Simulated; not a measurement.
Method: LDA, scalar-relativistic; collinear spin; PAW, 420 eV, Γ-centred 10×10×6 mesh, 0.05 eV Gaussian smearing; PAW files: the program's generated set soft_2.

A crystal of composition X2Se, relaxed at this level of theory, gives this pattern between 10° and 80°.

Cu Kα1 powder pattern (kinematic, no thermal factors).
2θ (°) (relative intensity): 27.43 (9), 27.56 (14), 30.77 (100), 39.27 (36), 41.86 (7), 48.49 (25), 50.78 (14), 56.61 (1), 56.68 (12), 56.89 (2), 58.54 (17), 64.10 (9), 64.29 (9), 65.95 (10), 72.84 (5), 73.08 (1), 77.70 (1), 77.94 (5), 79.36 (15), 79.72 (4)

**Question.** Which lattice and cell does the pattern come from?

**Answer.** Trigonal, space group P-3m1 (No. 164), a = 3.752 Å, b = 3.752 Å, c = 6.469 Å, α = 90.00°, β = 90.00°, γ = 120.00°. The line positions fix the lattice at most, not the space group, and lines under 1 % of the strongest aren't listed; this is the group of the computed cell.

The calculation on X2Se, where X is one element, gave:

* Band gap: zero (metallic)
* Density of states at the Fermi level: about 1 states/(eV·atom)
* Magnetic state: ferromagnetic (the only order tried)
* Site spin moments: X 6.67 μB
* Spin moment of the cell: 14.55 μB
* f electrons (orthogonalised atomic orbitals): X 7.19

Sites: X on 2d, Se on 1a.

**Question.** Which element is X?
A. Ra
B. Pa
C. Cm
D. Ac

**Answer.** C. X is Cm, so the compound is Cm2Se.

The start was a prototype's sites filled with these elements, not a measured cell.

Without a U the 5f levels of Cm lie too near the Fermi level, so their share of the states there, and what hangs on it, is overstated. No spin–orbit coupling, a notable omission for heavy elements. The run wasn't fully tested for a lower electronic state. The program found that the saved state from which it went on wasn't the lowest. Site moments are of spin, integrated over atomic spheres. Only parallel moments were tried, so the real magnetic order may be another.

Time and hardware: the run behind this (3 atoms in its input, 2 SCF iterations) took 55 s of wall time on 4 threads (processor not recorded). The command was `dft run input.yaml --threads 4 --pin off --max-ram 4096MiB --backend cpu --events-out ev --progress --plain --runs-dir out`. The program was a development build.
